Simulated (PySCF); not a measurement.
# Cl2O2W (SMILES [O]=[W](=[O])([Cl])[Cl]): values from several kinds of calculation

```tsv
quantity	value	level	conditions
dipole moment	1.77 D	PBE/def2-TZVP, PySCF	[1]
dipole moment	1.84 D	ωB97X/def2-TZVP, PySCF	[1]
highest occupied level	-8.13 eV	PBE/def2-TZVP, PySCF	[1]
highest occupied level	-12.21 eV	ωB97X/def2-TZVP, PySCF	[1]
mean static polarisability	68.1 bohr³	PBE/def2-TZVP, PySCF	[1]
mean static polarisability	65.0 bohr³	ωB97X/def2-TZVP, PySCF	[1]
orbital gap	4.03 eV	PBE/def2-TZVP, PySCF	[1]
orbital gap	10.77 eV	ωB97X/def2-TZVP, PySCF	[1]
```

[1] gas phase, geometry B3LYP-D3(BJ)/def2-SVP.

Levels differ between rows, so values are not all on one footing.
